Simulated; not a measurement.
**Relaxing a structure of Ti**

The start is a generated cell, Ti built in the AFLOW prototype A_hP4_194_f (as in C). Cell shape, volume and atoms are optimised at zero target pressure with PBEsol (plane waves to 420 eV, PAW, scalar-relativistic). First-step values are on the input's coarse k-mesh.

Input (later rounds restart from its end on a renewed k-mesh):
Input:
```yaml
crystal:
  lattice:
    - [3.6564707, 0, 0]
    - [-1.8282354, 3.1665965, 0]
    - [0, 0, 6.0984917]
  atoms:
    - { symbol: Ti, position: [0.33333333, 0.66666667, 0.05995] }
    - { symbol: Ti, position: [0.66666667, 0.33333333, 0.55995] }
    - { symbol: Ti, position: [0.66666667, 0.33333333, 0.94005] }
    - { symbol: Ti, position: [0.33333333, 0.66666667, 0.44005] }
basis: { ecutwfc: 420, ecutrho_ratio: 4, xc_grid: 2, fft_grid_basis: typed }
kpoints: { mp_grid: { grid: [10, 10, 6] } }
hamiltonian:
  xc: pbesol
  dispersion: none
  pseudopotentials: { paw: { folder: ./paw }, kind: paw }
scf: { occupations: { method: fermi_dirac, width: 0.05 } }
relax: { f_tol: 0.01, max_steps: 100, cell: { stress_tol: 0.02 } }
output: { forces: true, stress: true }
```

```json
{
  "outcome": "The space group goes from P6₃/mmc (No. 194) to P6/mmm (No. 191), with 2 atoms in the primitive cell",
  "energy_released": "0.94 eV/atom",
  "volume_change": "+27.8 %, from 17.65 to 22.56 Å³/atom",
  "Shortest distances (start → end)": "The closest pairs of elements (up to four, under 3.6 Å), start → end: Ti–Ti 2.23 → 2.37 Å",
  "band_gap_at_the_end": "no gap (metallic)",
  "optimiser_moves": "19"
}
```

It ends as:

```cif
data_Ti2
_chemical_formula_sum 'Ti2'
_space_group_name_H-M_alt 'P6/mmm'
_space_group_IT_number 191
_space_group_name_Hall '-P 6 2'
_cell_length_a 4.68547
_cell_length_b 4.68547
_cell_length_c 2.37333
_cell_angle_alpha 90.000
_cell_angle_beta 90.000
_cell_angle_gamma 120.000
loop_
_atom_site_label
_atom_site_type_symbol
_atom_site_symmetry_multiplicity
_atom_site_Wyckoff_symbol
_atom_site_fract_x
_atom_site_fract_y
_atom_site_fract_z
_atom_site_occupancy
Ti1 Ti 2 c 0.33333 0.66667 0.00000 1
```

Final values are on a 12×12×19 k-mesh of the relaxed cell. The start holds a very short contact (Ti–Ti 2.23 Å). No spin polarisation in the result.

The run could not lose the symmetry of its start, so the end can be a saddle point.

The relaxed structure here is a generated cell of Ti: the first start was made by placing the elements on the sites of a structure type, and the end was not matched to a known phase here, so it may be hypothetical. Known forms of Ti include space group No. 194.
